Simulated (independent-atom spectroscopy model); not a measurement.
## CaAgPb: ion backscattering

Material: CaAgPb, density 7.609 g/cm³ (from a DFT-relaxed cell). Simulated ion backscattering from a thin film (Rutherford cross sections with L'Ecuyer screening, mean atomic weights, no energy loss or resonances); ideal resolution, and atoms about as light as the ion give no peak.

Input settings:

```yaml
task: "rbs"
elements: ["Ca", "Ag", "Pb"]
counts: [1, 1, 1]
density: 7.609   # g/cm^3
ion: "Li"
ion_energy: 2.0   # MeV
scattering_angle: 170   # deg
```

Conditions: 2 MeV ⁷Li ions, scattering angle 170°.

| energy (keV) | assignment | relative intensity | kinematic factor | cross section (b/sr) |
| --- | --- | --- | --- | --- |
| 991 | Ca | 5.7 | 0.4955 | 1.11 |
| 1544 | Ag | 33.1 | 0.7722 | 6.40 |
| 1748 | Pb | 100.0 | 0.8742 | 19.3 |

Problem. How do the shares of the listed intensity compare with the atomic fractions?

Solution. Pb: 72.0 % of the intensity, 33.3 % of the atoms; Ag: 23.8 % of the intensity, 33.3 % of the atoms; Ca: 4.1 % of the intensity, 33.3 % of the atoms. The Rutherford cross section grows roughly as Z².
